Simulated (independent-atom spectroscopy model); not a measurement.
Pr₃Zn₁₁: neutron scattering length density

Material: Pr₃Zn₁₁, density 6.975 g/cm³ (from a DFT-relaxed cell). Computed from tabulated neutron scattering lengths and cross sections; absorption goes as the wavelength, and magnetic scattering is left out.

Wavelength 1.54 Å.

```
Scattering length density                                : 2.80 × 10⁻⁶ Å⁻²
Critical q                                               : 0.0119 Å⁻¹
Absorption coefficient                                   : 0.147 cm⁻¹
Incoherent coefficient                                   : 0.00328 cm⁻¹
N × coherent cross section (no crystal structure)        : 0.193 cm⁻¹
1/e length, absorption and incoherent                    : 66.5 mm
X-ray scattering length density at Cu Kα (rₑNΣf₁, Henke) : 50.0 × 10⁻⁶ Å⁻²
```
